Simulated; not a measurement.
Hf (bcc (W type)), relaxed and computed with several functionals (plane waves, PAW).

```
functional  a (Å)  B₀ by P(V) fit (GPa)
----------  -----  --------------------
LDA         3.441                   112
PBEsol      3.491                   107
r²SCAN      3.538                   100
```

Not the usual ambient phase: Hf, bcc (W type). Unstable at this level: Hf, bcc (W type) with LDA; Hf, bcc (W type) with PBEsol; Hf, bcc (W type) with r²SCAN. All cells were relaxed under the symmetry of their starts (and spin orders); stability against distortions was not tested throughout. Named crystals with no word on spin ran without spin polarisation. Scalar-relativistic: spin–orbit coupling is off unless named, which matters more the heavier the elements.

Potentials: the earlier of the program's two PAW sets. The files were generated under PBE; for other functionals the program regenerates the frozen cores, and for LDA and PBEsol the local potential too.

The program is a plane-wave DFT code.
